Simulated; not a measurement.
AcTe (CsCl-type start) from one functional to the next

The compound was started in one structure type and brought to zero pressure at each level (plane-wave PAW code unnamed, Gaussian smearing of 0.05 eV, scalar-relativistic unless SOC, spin–orbit coupling, is named).

The start came from a table of structure types; no claim is made that the compound takes it.

The cell at PBEsol (neighbours within 15 % of each site's shortest distance, so a longer bond may be listed from one end only): The structure is cubic, space group Pm-3m (No. 221). Conventional cell: a = 4.000 Å, b = 4.000 Å, c = 4.000 Å, α = 90.00°, β = 90.00°, γ = 90.00°. Ac (site symmetry m-3m) has 8 Te at 3.46 Å as nearest neighbours. Te (site symmetry m-3m) has 8 Ac at 3.46 Å as nearest neighbours.

```tsv
level	cutoff (eV)	k-mesh	final group	a (Å)	V (Å³/atom)	gap (eV)	B0 (GPa)	E_f (eV/atom)
PBEsol	600	8×8×8	Pm-3m	4.000	31.99	metal	59	-1.45
PBE	600	10×10×10	Pm-3m	4.067	33.64	metal	52	-1.39
```

Task: Predict the results of r²SCAN (600 eV, 8×8×8 mesh).

Result: final group Pm-3m, a (Å) 4.075, V (Å³/atom) 33.84, gap (eV) metal, B0 (GPa) 55, E_f (eV/atom) -1.62.

Volumes against PBE: PBEsol −4.9 %, r²SCAN +0.6 %. PBEsol < PBE is the usual order of volumes: a stronger gradient correction lowers the energy of inhomogeneous, expanded densities and so lengthens the bonds (here 1.7 % in length from PBEsol to PBE, a third of the change in volume). Of these two, the larger cell is the softer: stretching the PBEsol crystal to the PBE volume along its own (Murnaghan) curve would take its modulus to B0 (V0/V)^B0′ = 59 × (31.99/33.64)^3.9 = 48 GPa, against 52 GPa found, so volume alone would soften it more than is found. The formation energy spans 0.23 eV/atom over the functionals (r²SCAN lowest, PBE highest); the spread holds the functional's effect on the elements as well as on the compound.

The heavy elements are treated without spin–orbit coupling. All functionals run on datasets generated with PBE. E_f is the formation energy from the elements run alike, at 0 K, without zero-point energy or dispersion between the molecules, chains or layers of the solid elements; it is good to about 0.01 eV/atom as a calculation.

All runs used the PAW datasets of the set soft_2.

Wall time of the runs with 2 atoms in the input, where recorded: PBEsol single point (5 runs), 1.7 to 7 s each on 4 threads of Arm Neoverse V1; r2SCAN single point (6 runs), 5.6 to 22 s each on 2 threads of Arm Neoverse V2; PBE single point (8 runs), 14 to 66 s each on 2 threads (processor not recorded). This isn't a like-for-like benchmark. Some hosts were shared with other jobs. The program was a development build.
